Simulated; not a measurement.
This cell of TiPbO₃ (cubic perovskite) is off equilibrium:

```
TiPbO3
1.0
    4.02550     0.00000     0.00000
    0.00000     4.02550     0.00000
    0.00000     0.00000     3.86448
Pb Ti O
1 1 3
Cartesian
  0.00000   0.00000   0.00000
  2.01275   2.01275   1.93224
  0.00000   2.01275   1.93224
  2.01275   2.01275   0.00000
  2.01275   0.00000   1.93224
```

Calculation: PBEsol (plane waves to 420 eV, PAW, scalar-relativistic). k mesh 9×9×9 (Γ-centred), Fermi-Dirac smearing 0.05 eV. E stands for the smeared free energy. Stress and pressure are positive under compression. Spin-orbit coupling is left out, though Pb is heavy. The PAW data are the program's earlier set. This is a high-temperature form of TiPbO3. TiPbO3 is run without spin polarisation. TiPbO3 was relaxed with its symmetry unable to fall.

### Question
Give the stress tensor in GPa and the pressure.

### Answer
```
   -8.8      0.0      0.0
    0.0     -8.8      0.0
    0.0      0.0     -1.8
```
The pressure, a third of the trace, is -6.4 GPa.

### Question
It is the relaxed cell deformed to V/V₀ = 1.040, (c/a)/(c/a)₀ = 0.960, c along z, fractional positions held. What is its energy relative to the relaxed cell?

### Answer
17.8 meV/atom.

(Under strain, the slope of the energy per volume gives the stress and its curvature an elastic modulus.)
